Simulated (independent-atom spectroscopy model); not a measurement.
**Angle-resolved photoemission from 2.2 nm GaN on InP**

Simulated: angle-resolved photoelectron peak ratio of a uniform film on a substrate, with effective attenuation lengths from TPP-2M inelastic mean free paths (nominal band gaps) corrected for elastic scattering by the single-scattering albedo, Dirac-Hartree-Slater cross sections, magic-angle geometry in the dipole approximation. Angles are from the surface normal. Film GaN (6.04 g/cm³) on InP (4.81 g/cm³), photon energy 5414.7 eV, peaks Ga 2s (film) and In 2p3/2 (substrate).

Attenuation lengths: 5.41 nm for the film peak in the film, 2.47 nm for the substrate peak in the film and 2.98 nm in the substrate.

The ratio is R = R∞·[1 − exp(−d/(L_f cos θ))]/exp(−d/(L_s cos θ)), with L_f and L_s the first two lengths and R∞ = 0.5644 the ratio of the bulk signals, which holds the third.

```tsv
emission angle (°)	film/substrate ratio
0	0.460
10	0.472
20	0.512
30	0.593
40	0.745
45	0.872
50	1.06
55	1.36
```
